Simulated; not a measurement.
Phonons of hypothetical Be (diamond) at Γ, L = (0.5, 0.0, 0.0), X = (0.5, 0.5, 0.0).

hypothetical Be (diamond)

```
CELL_PARAMETERS angstrom
      0.00000     2.43704     2.43704
      2.43704     0.00000     2.43704
      2.43704     2.43704     0.00000
ATOMIC_POSITIONS crystal
  Be 0.75000 0.75000 0.75000
  Be 0.50000 0.50000 0.50000
```

Calculation: PBEsol (plane waves to 420 eV, PAW, scalar-relativistic). DFPT wavenumbers on a 16×16×16 k mesh, in cm⁻¹ and rounded to 5; i marks imaginary ones, q is in fractions of the reciprocal vectors of the cell shown, and the three acoustic modes at Γ are left out. The program warned that its band solver left a few bands short of their tolerance. Be was placed on the diamond prototype; in this space group it isn't among the measured cells at hand, so it is a hypothetical phase, unless it forms under other conditions; the measured ambient cells at hand have space group No. 194. Be was relaxed with its symmetry unable to fall.

```csv
q,wavenumbers (cm⁻¹)
Γ,520 (×3)
"L = (0.5, 0.0, 0.0)","360i, 265i (×2), 470, 540 (×2)"
"X = (0.5, 0.5, 0.0)","430i (×2), 160 (×2), 555 (×2)"
```

The structure is unstable at this level: the lowest mode is 430i cm⁻¹ at X = (0.5, 0.5, 0.0).

Highest mode: 555 cm⁻¹ at X = (0.5, 0.5, 0.0).
